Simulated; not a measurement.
**AlB2-type ThGa2**

Computed with an electronic-structure code (plane waves, PAW, 420 eV cutoff): PBEsol, scalar-relativistic, no spin polarisation, Γ-centred 8×8×8 mesh, 0.05 eV Gaussian smearing; PAW files: the program's generated set soft_2.

```xyz
3
Lattice="4.2234 0.0000 0.0000 -2.1117 3.6576 0.0000 0.0000 0.0000 4.1893" Properties=species:S:1:pos:R:3 pbc="T T T"
Th    0.0000    0.0000    0.0000
Ga    0.0000    2.4384    2.0946
Ga    2.1117    1.2192    2.0946
```

The start was a prototype's sites filled with these elements; the Crystallography Open Database holds the compound in this structure.

The cell is relaxed to zero pressure at this level.

The cell has space group P6/mmm (read at 0.01 Å). In it the stress is -0.05, -0.05, -0.10, 0.00, 0.00, 0.00 GPa and the largest force component 0.000 eV/Å. Each change below starts from this cell, without further relaxation. Stress is in GPa, positive in compression, in the order xx, yy, zz, yz, xz, xy; energies are counted from the cell above and are free energies with the smearing's entropy, which match forces and stress in a metal.

Question: What happens when atom 1 (Th) is moved by 0.02 Å along y?

Answer: The energy changes by 1.2 meV per cell, and the force on it along the shift is -0.116 eV/Å (−F/u = 5.80 eV/Å²). Stress: -0.05, -0.04, -0.09, 0.00, 0.00, 0.00.
```tsv
atom	Fx (eV/Å)	Fy	Fz
Th1	0.000	-0.116	0.000
Ga2	0.000	0.059	0.000
Ga3	0.000	0.057	0.000
```
In a harmonic crystal the energy would rise by −½F·u = ½ × 5.80 × 0.02² eV = 1.2 meV, which matches.

Question: What stress follows from an engineering strain of -2 % in zz, atoms carried along?

Answer: 1.40, 1.40, 3.00, 0.00, 0.00, 0.00 GPa; the energy changes by 11.6 meV per cell.
The change of the stress over the strain gives a clamped-atom stiffness of about 155 GPa for this component, a secant value that lies under the elastic constant in tension and over it in compression, by several per cent for each per cent of strain.
In a harmonic crystal the energy would rise by V(½Cε² − σ₀ε), with σ₀ the stress of the unstrained cell, = 11.7 meV, which matches.

For elements this heavy, spin–orbit coupling would shift levels and gaps; it isn't included here.

Cost: 3 timed runs behind this (PBEsol single point; inputs of 3 atoms) took 1.5 to 5 s of wall time each, on 4 threads (processor not recorded). The program was a development build.
